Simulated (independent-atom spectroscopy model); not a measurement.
X-ray reflectivity of NbN / Fe / Bi₂Se₃ / Sc / GaN

Model calculation of the specular X-ray reflectivity by Parratt recursion with Névot-Croce roughness and Henke factors; no beam divergence or background; θ is the grazing angle of incidence, not 2θ. Photon energy 6930.3 eV; layers from the top.

```csv
layer,density (g/cm³),thickness (nm),roughness of its top (nm)
NbN,8.44,41.9,0.22
Fe,6.95,20.5,0.49
Bi₂Se₃,5.88,8.68,0.72
Sc,2.9,23.5,0.69
GaN,6.15,substrate,0.64
```

(θ (°), log₁₀ R): (0.060, -0.01), (0.070, -0.01), (0.080, -0.01), (0.090, -0.01), (0.100, -0.01), (0.110, -0.01), (0.120, -0.02), (0.130, -0.02), (0.140, -0.02), (0.150, -0.02), (0.160, -0.02), (0.170, -0.02), (0.180, -0.02), (0.190, -0.03), (0.200, -0.03), (0.210, -0.03), (0.220, -0.03), (0.230, -0.03), (0.240, -0.04), (0.250, -0.04), (0.260, -0.04), (0.270, -0.04), (0.280, -0.04), (0.290, -0.05), (0.300, -0.05), (0.310, -0.05), (0.320, -0.06), (0.330, -0.06), (0.340, -0.06), (0.350, -0.07), (0.360, -0.07), (0.370, -0.08), (0.380, -0.08), (0.390, -0.09), (0.400, -0.10), (0.410, -0.11), (0.420, -0.12), (0.430, -0.14), (0.440, -0.17), (0.450, -0.20), (0.460, -0.27), (0.470, -0.38), (0.480, -0.51), (0.490, -0.57), (0.500, -0.64), (0.510, -0.78), (0.520, -0.89), (0.530, -0.99), (0.540, -1.00), (0.550, -0.96), (0.560, -1.01), (0.570, -1.16), (0.580, -1.25), (0.590, -1.27), (0.600, -1.39), (0.610, -1.51), (0.620, -1.36), (0.630, -1.22), (0.640, -1.26), (0.650, -1.49)

The reflectivity stays below one half from 0.47° on. Away from its ends the grid shows 2 minima deeper than 0.02 in log₁₀ R, and log₁₀ R is -1.5 at 0.65°.
